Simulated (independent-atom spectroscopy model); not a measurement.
**X-ray reflectivity of CuO / MgO**

Calculated: specular X-ray reflectivity by Parratt recursion with Névot-Croce roughness and Henke factors; no beam divergence or background; θ is the grazing angle of incidence, not 2θ. Photon energy 10000 eV; layers from the top.

```
layer  density (g/cm³)  thickness (nm)  roughness of its top (nm)
  CuO             6.17            2.64                       0.63
  MgO             3.58       substrate                       0.88
```

```csv
θ (°),log₁₀ R
0.1,-0.03
0.15,-0.05
0.2,-0.08
0.25,-0.80
0.3,-1.22
0.35,-1.49
0.4,-1.72
0.45,-1.91
0.5,-2.09
0.55,-2.27
0.6,-2.44
0.65,-2.61
0.7,-2.78
0.75,-2.95
0.8,-3.12
0.85,-3.30
0.9,-3.48
0.95,-3.66
1,-3.85
1.05,-4.03
1.1,-4.22
1.15,-4.39
1.2,-4.57
1.25,-4.73
1.3,-4.88
1.35,-5.03
1.4,-5.16
1.45,-5.29
1.5,-5.41
1.55,-5.53
1.6,-5.65
1.65,-5.77
1.7,-5.90
1.75,-6.03
1.8,-6.17
1.85,-6.30
1.9,-6.45
1.95,-6.60
2,-6.75
2.05,-6.90
```

The reflectivity stays below one half from 0.25° on. Away from its ends the grid shows no minima deeper than 0.02 in log₁₀ R, and log₁₀ R is -6.9 at 2.05°.
